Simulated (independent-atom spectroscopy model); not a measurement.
Calculated thin-foil intensities (RBEB ionisation, xraylib yields and rates) for an ideal detector. Only a fixed set of main lines is modelled (Kα, Kβ; from Sc Lℓ, Lη, Lα, Lβ1-4,6,15, Lγ1-3; from Gd Mα and Mβ, which are rough), and Siegbahn partners within 80 eV are merged at their weighted mean. Lines under 0.5 % are left out. Conditions: 200 keV beam, spectrum up to 40 keV.

Task: Every element of the compound shows at least one peak. Which elements are present, and in what ratio?

```
energy (keV)  relative intensity
       0.446                 9.0
       0.454                 3.0
       0.511                35.9
       0.518                12.5
       0.590                 3.2
       1.487                25.0
       1.902                 3.8
       1.996                 1.1
       2.166               100.0
       2.257                35.9
       2.312                0.64
       2.329                 8.1
       2.367                 2.4
       2.462                0.89
       2.664                 1.2
       3.045                 1.1
       3.443                30.0
       3.663                12.7
       3.734                 5.3
       3.905                 3.6
       4.132                 1.5
       4.376                 1.0
       4.950                95.4
       5.427                12.6
      16.521                16.1
      16.615                30.8
      18.617                 7.8
      18.952                 1.1
      25.044                 3.0
      25.271                 5.7
      28.471                 1.6
```

In this model the signal per atom, relative to the largest, is 0.954 for the peak at 4.950, 0.750 for the peak at 1.487, 1.00 for the peak at 2.166, 0.900 for the peak at 3.443.

Result: Nb₃AlV₃Sn. Assignments: 0.446 V Lℓ, 0.454 V Lη, 0.511 V Lα1,2, 0.518 V Lβ1, 0.590 V Lβ3,4, 1.487 Al Kα1,2, 1.902 Nb Lℓ, 1.996 Nb Lη, 2.166 Nb Lα1,2, 2.257 Nb Lβ1, 2.312 Nb Lβ6, 2.329 Nb Lβ3,4, 2.367 Nb Lβ2,15, 2.462 Nb Lγ1, 2.664 Nb Lγ2,3, 3.045 Sn Lℓ, 3.443 Sn Lα1,2, 3.663 Sn Lβ1, 3.734 Sn Lβ3,4, 3.905 Sn Lβ2,15, 4.132 Sn Lγ1, 4.376 Sn Lγ2,3, 4.950 V Kα1,2, 5.427 V Kβ1,3, 16.521 Nb Kα2, 16.615 Nb Kα1, 18.617 Nb Kβ1,3, 18.952 Nb Kβ2, 25.044 Sn Kα2, 25.271 Sn Kα1, 28.471 Sn Kβ1,3. Intensity over signal per atom gives V 95.4/0.954 ≈ 100, Al 25.0/0.750 ≈ 33, Nb 100.0/1.00 ≈ 100, Sn 30.0/0.900 ≈ 33, in the ratio 3 : 1 : 3 : 1.
